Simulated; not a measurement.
An input:

Input:
```yaml
crystal:
  lattice:
    - [0.0, 3.0496088493, 3.0496088493]
    - [3.0496088493, 0.0, 3.0496088493]
    - [3.0496088493, 3.0496088493, 0.0]
  atoms:
    - { symbol: Sr, position: [0.0, 0.0, 0.0] }
kpoints:
  mp_grid: { grid: [12, 12, 12] }
hamiltonian:
  xc: r2scan
  pseudopotentials: { kind: paw }
scf:
  occupations: { method: gaussian, width: 0.1 }
relax:
  f_tol: 0.01
  max_steps: 60
  cell: { stress_tol: 0.004 }
output: { eigenvalues: true }
```

Task: How many symmetry operations and irreducible k-points will the run report?

Result: 48 operations, 72 of 1728 k-points.

Task: With a cutoff of 500 eV, how many plane waves at Γ?

Result: 1459.

It took roughly 13 core-seconds on shared server cores.

Space group Fm-3m (fcc (Cu type)). The r²SCAN relaxation kept the symmetry of its start.

Potentials: the later of the program's two PAW sets.

The program is a plane-wave DFT code.
